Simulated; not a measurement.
According to PBE (plane waves, PAW), Ge in the cubic phase (Fd-3m; Ge on 8b, Ge on 32e, Ge on 96g) relaxes to a = 15.463 Å. Ge on 8b has 4 nearest neighbours from 2.46 Å (tetrahedral); Ge on 32e has 4 nearest neighbours from 2.46 Å (tetrahedral); Ge on 96g has 4 nearest neighbours from 2.49 Å (tetrahedral).

It is gapped at this level: 0.64 eV (direct). The valence maximum lies at L and the conduction minimum at L (4 equivalent valleys). The electron mass is 0.15, 0.15, 0.21 mₑ (principal values). The hole mass is 0.26, 0.26, 2.4 mₑ (principal values).

An equation-of-state fit gives a bulk modulus of 52.0 GPa.

The workflow started from a Materials Project entry (that database holds measured and hypothetical structures alike). Its sites differ from those of the usual phase in this space group: another stacking or structure type. Symmetry was held in the PBE relaxation; its stability against distortions is not shown here. Scalar-relativistic: spin–orbit coupling is off unless named, which matters more the heavier the elements.

Potentials: the earlier of the program's two PAW sets.
